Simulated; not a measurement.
Ce (fcc (Cu type)), relaxed and computed with several functionals (plane waves, PAW).

```csv
functional,a (Å)
LDA,4.519
PBE+D3(BJ),___
r²SCAN+D4,4.639
PBE,4.731
PBEsol,4.576
r²SCAN,4.662
```

Task: Fill in the missing entries.

Result: 
- PBE+D3(BJ), a (Å): 4.592

With the 4f shell in the valence, where a lower state may exist: Ce, fcc (Cu type). Relaxed far from the usual cell of the phase: Ce, fcc (Cu type) with LDA; Ce, fcc (Cu type) with PBE+D3(BJ); Ce, fcc (Cu type) with r²SCAN+D4; Ce, fcc (Cu type) with PBE; Ce, fcc (Cu type) with PBEsol; Ce, fcc (Cu type) with r²SCAN. Began spin-polarised and lost the moments: Ce, fcc (Cu type) with LDA; Ce, fcc (Cu type) with PBE+D3(BJ); Ce, fcc (Cu type) with r²SCAN+D4; Ce, fcc (Cu type) with PBE; Ce, fcc (Cu type) with PBEsol; Ce, fcc (Cu type) with r²SCAN. All cells were relaxed under the symmetry of their starts (and spin orders); stability against distortions was not tested throughout. No Hubbard U is applied. Scalar-relativistic: spin–orbit coupling is off unless named, which matters more the heavier the elements.

Potentials: the earlier of the program's two PAW sets. The files were generated under PBE; for other functionals the program regenerates the frozen cores, and for LDA and PBEsol the local potential too.

The program is a plane-wave DFT code.
